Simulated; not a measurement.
AlN (zinc blende, space group No. 216), the unnamed program at the LDA level (PAW), all energies at zero smearing, with the estimated change up to a 700 eV cutoff added, with one set of potentials and settings (totals compare only within such a set). Cell of 2 atoms (1 Al, 1 N): -889.815 eV.

| element | reference phase | E (eV/atom) |
|---|---|---|
| Al | Fm-3m, 1 atoms in the cell | -512.8748 |
| N | P4_2/mnm, 4 atoms in the cell | -373.6525 |

Formation energy per atom, worked out: (-889.815 − 1×(-512.8748) − 1×(-373.6525))/2 = -1.644 eV/atom (-159 kJ per mol of atoms), at 0 K, without zero-point energy or fitted corrections.

Space group F-43m (zinc blende). Symmetry was held in the LDA relaxation. The references are the lowest solids computed at this level, not always the standard phases (solids in place of the gases).

Potentials: the earlier of the program's two PAW sets. The files were generated under PBE; for other functionals the program regenerates the frozen cores, and for LDA and PBEsol the local potential too.
